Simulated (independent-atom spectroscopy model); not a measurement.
## TaN: ion backscattering

Material: TaN, density 14.3 g/cm³ (nominal value). Calculated for a thin film: kinematic factor at the mean atomic weight, Rutherford cross section in the laboratory frame with L'Ecuyer screening, area = atoms × cross section. Energy loss, isotope splitting and nuclear resonances are left out, resolution is ideal, and atoms about as light as the ion give no peak.

Conditions: 2 MeV ⁴He ions, scattering angle 160°.

```
energy (keV)  assignment  relative intensity  kinematic factor  cross section (b/sr)
         639           N                0.80            0.3194                0.0574
        1836          Ta               100.0            0.9178                  7.22
```

Question: How do the shares of the listed intensity compare with the atomic fractions?

Answer: Ta: 99.2 % of the intensity, 50.0 % of the atoms; N: 0.8 % of the intensity, 50.0 % of the atoms. The Rutherford cross section grows roughly as Z².
